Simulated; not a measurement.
A starting guess for BAs:

```xyz
2
Lattice="2.9789 0.0000 0.0000 -1.4895 2.5798 0.0000 0.0000 0.0000 2.9073" Properties=species:S:1:pos:R:3 pbc="T T T"
B      0.0000     0.0000     0.0000
As     1.4895     0.8599     1.4536
```

Q: What pressure does DFT-PBEsol with PAW potentials find here?

A: 15.3 GPa.

Q: Cell and atoms are relaxed under the start's symmetry. What changes?

A: The volume grows by 10.9 % and the energy changes by -61 meV/atom; space group P-6m2. Structure at the end of this first relaxation, on a coarse k-mesh:
```xyz
2
Lattice="3.1411 0.0000 0.0000 -1.5706 2.7203 0.0000 0.0000 0.0000 2.8998" Properties=species:S:1:pos:R:3 pbc="T T T"
B      0.0000     0.0000     0.0000
As     1.5706     0.9068     1.4499
```

The cell is a constructed one: a structure type filled with these elements; neither database checked (COD, Materials Project) lists it. It is not the phase usual at ambient conditions (space group No. 216). The PBEsol relaxation kept the symmetry of its start. At this level the phase is dynamically unstable (imaginary phonons).

Potentials: the earlier of the program's two PAW sets. The files were generated under PBE; for other functionals the program regenerates the frozen cores, and for LDA and PBEsol the local potential too.
